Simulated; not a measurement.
W2CF2:
```xyz
5
Lattice="2.9792 0.0000 0.0000 -1.4896 2.5801 0.0000 0.0000 0.0000 37.0000" Properties=species:S:1:pos:R:3 pbc="T T F"
F      0.0000     0.0000    15.7433
W      1.4896     0.8600    17.2913
C      0.0000     0.0000    18.5000
W      0.0000     1.7201    19.7087
F      0.0000     0.0000    21.2567
```
The layer is periodic in x and y and isolated along z.

Relaxed with PBE. Special points in fractions of this cell's reciprocal vectors: Γ (0.000, 0.000, 0.000); M (0.500, 0.000, 0.000); K (0.333, 0.333, 0.000).

List the band energies nearest the Fermi level at these points for PBE with spin–orbit coupling (plane waves, PAW).

In eV from the Fermi level; about four levels below and three above (degenerate sets whole), none deeper than 8.9 eV; points with the same levels are listed once.

```tsv
k	below	above
Γ	-1.22 -1.22 -0.26 -0.26	0.03 0.03 1.01 1.01
M	-5.02 -5.02 -4.33 -4.33	0.35 0.35 1.20 1.20
K	-2.08 -2.08 -1.83 -1.83	0.11 0.11 1.05 1.05 1.06 1.06
```

Space group P-3m1 (M2XT2 MXene (hcp sites)-type). The layer was typed in or built on a layer type; whether it exists free-standing was not checked. The PBE relaxation kept the symmetry of its start. At this level the flat layer is dynamically unstable (imaginary phonons). The run is not spin-polarised. No Hubbard U is applied.

Potentials: the later of the program's two PAW sets.
